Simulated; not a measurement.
Ti$_{2}$N:
```
Ti2N
1.0
   -2.07316     2.07316     4.43686
    2.07316    -2.07316     4.43686
    2.07316     2.07316    -4.43686
Ti N
4 2
Direct
  0.98099   0.48099   0.50000
  0.23099   0.23099   0.00000
  0.76901   0.76901   0.00000
  0.51901   0.01901   0.50000
  0.75000   0.25000   0.50000
  0.00000   0.00000   0.00000
```

Relaxed with PBE.

Decompose the optical modes at the zone centre into irreducible representations, and say which are infrared and Raman allowed.

Point group 4/mmm: Γ_opt = A1g + A2u + 2B1g + B2u + 3Eg + 2Eu. Infrared: A2u, Eu. Raman: A1g, B1g, Eg.

Assign frequencies (DFPT, DFT-PBE with PAW potentials).

Eg 213, Eu 244, B1g 291, A1g 292, Eg 301, B2u 315, Eg 590, A2u 599, Eu 605, B1g 623 cm⁻¹.

Subscripts of B labels follow the axes of the standard setting.

Space group I4_1/amd (anti-anatase). The first step of the workflow began from a Materials Project structure, measured or hypothetical; the Crystallography Open Database files this formula in space group No. 141, but the cells were not matched. Whether it is the stable phase at ambient conditions was not checked. Symmetry was held in the PBE relaxation; of distortions, only those at the zone centre were tested. No spin polarisation was allowed. As this level gives no gap, phonon frequencies hold no LO–TO term and depend on the k-mesh and smearing (Fermi–Dirac, 0.1 eV here).

Potentials: the later of the program's two PAW sets.
